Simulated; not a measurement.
KLaGeS4:
```yaml
crystal:
  lattice:
    - [6.72069, 0.00000, 0.00000]
    - [0.00000, 6.77989, 0.00000]
    - [-2.57771, 0.00000, 8.33431]
  atoms:
    - { symbol: K, position: [0.73185, 0.48668, 0.93459] }
    - { symbol: K, position: [0.26815, 0.98668, 0.06541] }
    - { symbol: La, position: [0.23180, 0.00363, 0.55430] }
    - { symbol: La, position: [0.76820, 0.50363, 0.44570] }
    - { symbol: Ge, position: [0.22020, 0.47358, 0.31592] }
    - { symbol: Ge, position: [0.77980, 0.97358, 0.68408] }
    - { symbol: S, position: [0.01538, 0.73483, 0.73052] }
    - { symbol: S, position: [0.98462, 0.23483, 0.26948] }
    - { symbol: S, position: [0.41722, 0.47137, 0.15665] }
    - { symbol: S, position: [0.58278, 0.97137, 0.84335] }
    - { symbol: S, position: [0.97754, 0.24058, 0.71513] }
    - { symbol: S, position: [0.02246, 0.74058, 0.28487] }
    - { symbol: S, position: [0.41169, 0.42848, 0.56929] }
    - { symbol: S, position: [0.58831, 0.92848, 0.43071] }
```

Relaxed with r²SCAN.

Give charges and volumes of the independent atoms from Bader basins, r²SCAN (plane waves, PAW).



```csv
atom,Bader charge (e),Bader volume (Å³)
K1,+0.86,22.6
La3,+1.96,21.2
Ge5,+1.40,12.3
S7,-1.05,32.0
S9,-1.05,38.0
S11,-1.05,31.4
S13,-1.07,31.6
```

Space group P2_1. The first step of the workflow began from a Materials Project structure, measured or hypothetical; the Crystallography Open Database copy checked does not list it. Whether it is the stable phase at ambient conditions was not checked. The cell was relaxed with r²SCAN under the symmetry of its start; its stability against distortions is not shown here. Spin–orbit coupling is left out wherever it is not named.

Potentials: the later of the program's two PAW sets.
